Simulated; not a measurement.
TiNi3 in space group P6_3/mmc (No. 194; Ti on 2c, Ti on 2a, Ni on 6g, Ni on 6h) is relaxed with plane-wave PAW PBEsol. What lattice parameters of the conventional cell result?

a = 5.033 Å, c = 8.212 Å.

Give the free coordinates with the occupied sites.

In one choice of origin and axes:

```tsv
atom	site	symmetry	x	y	z
Ti	2c	-6m2	0.3333	0.6667	0.2500
Ti	2a	-3m.	0.0000	0.0000	0.0000
Ni	6g	.2/m.	0.5000	0.5000	0.5000
Ni	6h	mm2	0.3439	0.1719	0.2500
```

The workflow started from a Materials Project entry (that database holds measured and hypothetical structures alike); the Crystallography Open Database files this formula in space group No. 194, but the cells were not matched. Its standing as an ambient phase is unchecked. Symmetry was held in the PBEsol relaxation; its stability against distortions is not shown here. The run is not spin-polarised. Axis ratios of metals converge slowly with the k-mesh, so a and c are less sure than the volume.

Potentials: the later of the program's two PAW sets.
